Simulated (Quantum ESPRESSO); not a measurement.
**How field gradients follow strain in K$_{2}$NaGaF$_{6}$ (Fm-3m)**

```
CELL_PARAMETERS angstrom
      0.00000     4.20228     4.20228
      4.20228     0.00000     4.20228
      4.20228     4.20228     0.00000
ATOMIC_POSITIONS crystal
  K  0.75000 0.75000 0.75000
  K  0.25000 0.25000 0.25000
  Na 0.50000 0.50000 0.50000
  Ga 0.00000 0.00000 0.00000
  F  0.77081 0.22919 0.22919
  F  0.22919 0.77081 0.77081
  F  0.22919 0.77081 0.22919
  F  0.77081 0.22919 0.77081
  F  0.22919 0.22919 0.77081
  F  0.77081 0.77081 0.22919
```
The cell was made here from a computed Materials Project entry: atoms relaxed in the unchanged cell (PBE without dispersion, pw.x of a modified build of Quantum ESPRESSO, symmetry kept). The parent is K2NaGaF6 in Fm-3m; whether this form has been observed was not checked. Stability against distortions was not tested.

The last row's change in full: strained by +2 % along the cube axis and by -1 % across it, atoms relaxed (PBE, pw.x of Quantum ESPRESSO); the other rows go along the same path.

Method: field gradients by a PBE PAW density (pw.x of Quantum ESPRESSO, JTH datasets) with the all-electron reconstruction of Petrilli and co-workers, 30 Ha, k-mesh 5×5×5 through Γ. Values are those of the named site's first atom. Cores are frozen. Against all-electron runs on small test molecules, this scheme's |Vzz| missed by +10 % on K, −8 % on Ga, −6 to +4 % (−29 % in KF) on F. Na had no test against all-electron runs.

Unchanged cell: Vzz Na (a.u.) = 0.000, Vzz Ga (a.u.) = 0.000, Vzz F1 (a.u.) = 0.917, Vzz F2 (a.u.) = 0.917.

How do these values move along the path (axial strain (%): -2, +2)?


| axial strain (%) | Vzz Na (a.u.) | Vzz Ga (a.u.) | Vzz F1 (a.u.) | Vzz F2 (a.u.) |
|---|---|---|---|---|
| -2 | -0.063 | -0.126 | 0.908 | 0.929 |
| 0 | 0.000 | 0.000 | 0.917 | 0.917 |
| +2 | 0.059 | 0.114 | 0.922 | 0.902 |

As single numbers, gradients under 0.02 a.u. lie near what cutoff and mesh leave (some 0.003 a.u. in our sweeps); these rows share cutoff and mesh counts, so their differences are steadier.
